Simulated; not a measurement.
Given:

MgTe:
```
MgTe
1.0
    4.57820     0.00000     0.00000
   -2.28910     3.96483     0.00000
    0.00000     0.00000     7.45796
Mg Te
2 2
Direct
  0.33333   0.66667   0.99691
  0.66667   0.33333   0.49691
  0.33333   0.66667   0.37309
  0.66667   0.33333   0.87309
```

This is the r²SCAN-relaxed structure.

Problem. All from r²SCAN (plane waves, PAW), unless another level is named. Give the band gap.

Solution. 3.16 eV (direct).

Problem. Next, the formation energy from the elements (no fitted shifts)?

Solution. -1.06 eV/atom.

Problem. What about the valence-band maximum?

Solution. at Γ.

Space group P6_3mc (wurtzite). The cell was relaxed with r²SCAN under the symmetry of its start. The references are the lowest solids computed at this level, not always the standard phases. Spin–orbit coupling is left out wherever it is not named.

Potentials: the earlier of the program's two PAW sets.
